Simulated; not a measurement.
The relaxed structure here is a generated cell of GaSb: the first start was made by placing the elements on the sites of a structure type, and the end was not matched to a known phase here, so it may be hypothetical. Known forms of GaSb include space group No. 216.

One stationary structure of GaSb. Space group Fm-3m (No. 225), rock salt type. The numbers are results of PBE (plane waves to 420 eV, PAW, scalar-relativistic), not measurements.

```xyz
2
Lattice="0.0000 2.8995 2.8995 2.8995 0.0000 2.8995 2.8995 2.8995 0.0000" Properties=species:S:1:pos:R:3 pbc="T T T"
Ga     0.0000     0.0000     0.0000
Sb     2.8995     2.8995     2.8995
```

For GaSb, the volume per atom is 24.38 Å³, the band gap comes out as zero (metallic) and the density of states at the Fermi level comes out as about 0.60 states/eV/atom (0.05 eV Fermi–Dirac broadening, 14×14×14 k-mesh). The shortest distances is Ga–Sb 2.90 Å and the k-mesh is 14×14×14.

Band energies at high-symmetry points (eV from the Fermi level; labels of this space group; no spin-orbit coupling), from −5 eV up to 2.4 eV:

| point | energies |
|---|---|
| Γ | -0.27 0.15 0.15 0.15 |
| X | -4.98 -3.95 -2.32 -2.32 |
| U | -4.45 -1.69 -0.70 |
| K | -4.45 -1.69 -0.70 |
| L | 0.46 0.46 2.20 2.20 |
| W | -3.96 -3.96 2.08 |

No spin polarisation in the result.

The run could not lose the symmetry of its start, so the end can be a saddle point.
